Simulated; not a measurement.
Consider the following.

B2O3:
```
CELL_PARAMETERS angstrom
      4.34269     0.00000     0.00000
     -2.17135     3.76088     0.00000
      0.00000     0.00000     8.38895
ATOMIC_POSITIONS crystal
  B  0.77036 0.60264 0.77532
  B  0.39736 0.16771 0.10865
  B  0.83229 0.22964 0.44198
  B  0.60264 0.77036 0.22468
  B  0.16771 0.39736 0.89135
  B  0.22964 0.83229 0.55802
  O  0.14369 0.54573 0.46201
  O  0.45427 0.59796 0.79534
  O  0.40204 0.85631 0.12867
  O  0.54573 0.14369 0.53799
  O  0.59796 0.45427 0.20466
  O  0.85631 0.40204 0.87133
  O  0.00000 0.84016 0.66667
  O  0.15984 0.15984 0.00000
  O  0.84016 0.00000 0.33333
```

This is the r²SCAN-relaxed structure. Cartesian axes are those of the cell as given.

**Question.** All from r²SCAN (plane waves, PAW), unless another level is named. Give the Debye temperature from the elastic constants.

**Answer.** 697 K.

**Question.** Give the piezoelectric stress constants (proper, relaxed ions, C/m²).

**Answer.** e11 = -0.20, e12 = e26 = 0.20, e14 = 0.09, e25 = -0.09.

**Question.** Next, the zero-point energy?

**Answer.** 133.0 meV/atom.

**Question.** Next, the highest zone-centre frequency (without LO–TO term)?

**Answer.** 1477 cm⁻¹.

Space group P3_121. The workflow started from a Materials Project entry (that database holds measured and hypothetical structures alike); the Crystallography Open Database files this formula in space group No. 152, but the cells were not matched. Its standing as an ambient phase is unchecked. The r²SCAN relaxation kept the symmetry of its start; phonons on a q-mesh show no instability.

Potentials: the earlier of the program's two PAW sets.
